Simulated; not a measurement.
One crystal and one scan (energy against volume) at two levels, PBEsol (plane waves to 420 eV, PAW, scalar-relativistic) and PBE (plane waves to 420 eV, PAW, scalar-relativistic), each from its own relaxed cell and on its own mesh. The cell shown is that of PBEsol.

hypothetical SnO₂ (space group P4_2/nmc)

```xyz
6
Lattice="3.5578 0.0000 0.0000 0.0000 3.5578 0.0000 0.0000 0.0000 5.4027" Properties=species:S:1:pos:R:3 pbc="T T T"
Sn     0.0000     0.0000     0.0000
Sn     1.7789     1.7789     2.7013
O      0.0000     1.7789     0.9834
O      0.0000     1.7789     3.6847
O      1.7789     0.0000     1.7180
O      1.7789     0.0000     4.4193
```

E(V) scan at fixed shape, V₀ the volume above. The atoms relax within the cell's symmetry.

E stands for the smeared free energy. SnO2 was placed on the given prototype; in this space group it isn't among the measured cells at hand, so it is a hypothetical phase, unless it forms under other conditions; the measured ambient cells at hand have space group No. 136. SnO2 was relaxed with its symmetry unable to fall. With the shape held, the modulus is that of even scaling; a crystal free to change shape is softer. Percentages come from the unrounded values. Both scans cover V/V₀ from 0.840 to 1.160.

Results of PBEsol:

| Property | Value |
|---|---|
| Lattice constant a (Å) | 3.558 |
| Lattice constant c (Å) | 5.403 |
| Relaxed volume (Å³/atom) | 11.40 |
| Band gap of the relaxed cell, no spin-orbit coupling (eV) | 0.93 |
| Pressure at the smallest volume (GPa) | 45.6 |
| Energy cost of the largest compression (meV/atom) | 219.9 |
| Energy cost of the largest expansion (meV/atom) | 117.1 |
| Bulk modulus at fixed cell shape B₀ (third-order Birch-Murnaghan fit) (GPa) | 171.8 |
| Pressure for 5 % compression (fit) (GPa) | 10.0 |

What does PBE give for the same quantities?


```csv
quantity,PBE,PBEsol − PBE
Lattice constant a (Å),3.593,-0.035 (-1.0 %)
Lattice constant c (Å),5.532,-0.129 (-2.3 %)
Relaxed volume (Å³/atom),11.90,-0.50 (-4.2 %)
"Band gap of the relaxed cell, no spin-orbit coupling (eV)",0.79,+0.14 (+19 %)
Pressure at the smallest volume (GPa),40.0,+5.6 (+14 %)
Energy cost of the largest compression (meV/atom),200.9,+19.0 (+9.5 %)
Energy cost of the largest expansion (meV/atom),106.2,+10.9 (+10 %)
Bulk modulus at fixed cell shape B₀ (third-order Birch-Murnaghan fit) (GPa),149.7,+22.1 (+15 %)
Pressure for 5 % compression (fit) (GPa),8.7,+1.3 (+15 %)
```

PBEsol gives the higher value for: band gap of the relaxed cell, no spin-orbit coupling; pressure at the smallest volume; energy cost of the largest compression; energy cost of the largest expansion; bulk modulus at fixed cell shape B₀; pressure for 5 % compression. PBEsol gives the lower value for: lattice constant a; lattice constant c; relaxed volume. Neither level is exact: the differences show how much the result hangs on the functional.

(A scan under strain: stresses follow from slopes of the energy per volume, elastic moduli from its curvatures.)
